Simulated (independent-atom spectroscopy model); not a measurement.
Simulated ion backscattering from a thin film (Rutherford cross sections with L'Ecuyer screening, mean atomic weights, no energy loss or resonances); ideal resolution, and atoms about as light as the ion give no peak. Conditions: 2 MeV ⁴He ions, scattering angle 160°.

Q: Every element of the compound shows at least one peak. Which elements are present, and in what ratio?

| energy (keV) | relative intensity |
| --- | --- |
| 155 | 1.4 |
| 313 | 3.6 |
| 872 | 100.0 |
| 1011 | 38.4 |

In this model the signal per atom, relative to the largest, is 0.0366 for the peak at 155, 0.0925 for the peak at 313, 0.651 for the peak at 872, 1.00 for the peak at 1011.

A: NaLiBeF₄. Assignments: 155 Li, 313 Be, 872 F, 1011 Na. Intensity over signal per atom gives Li 1.4/0.0366 ≈ 38, Be 3.6/0.0925 ≈ 38, F 100.0/0.651 ≈ 150, Na 38.4/1.00 ≈ 38, in the ratio 1 : 1 : 4 : 1.
